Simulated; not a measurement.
### Question
Name crystals whose computed values (r²SCAN (plane waves, PAW)) fall in these windows: G_Hill (GPa) 12 to 14; gap (eV) 2.8 to 3.5.

### Answer


| crystal | G_Hill (GPa) | gap (eV) |
|---|---|---|
| MgTe, wurtzite | 13.2 | 3.16 |
Others may fit too.

The cell was relaxed under the symmetry of its start. Spin–orbit coupling is left out wherever it is not named.

Potentials: the later of the program's two PAW sets.
